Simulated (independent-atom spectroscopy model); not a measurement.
# Electron backscattering and penetration of La₅CoRe₃O₁₆

Material: La₅CoRe₃O₁₆, density 7.903 g/cm³ (from a DFT-relaxed cell). Monte Carlo simulation with 6000 electron tracks, free-atom Dirac elastic cross sections and the Joy-Luo stopping power; no straggling, secondaries or channelling.

Beam tilt 0° from the normal.

```
beam (keV)  backscatter coefficient  mean exit energy / beam energy  depth holding 99 % of tracks (nm)  median deposition depth (nm)  radius holding 90 % of exits (nm)
         2                     0.34                            0.71                                 39                            12                                 17
         5                     0.36                            0.72                                140                            42                                 69
        10                     0.39                            0.72                                410                           120                                210
```

Run: 0.69 s of CPU time on 1 thread of Intel(R) Xeon(R) Processor @ 2.60GHz (shared host), peak memory 0.87 GiB.
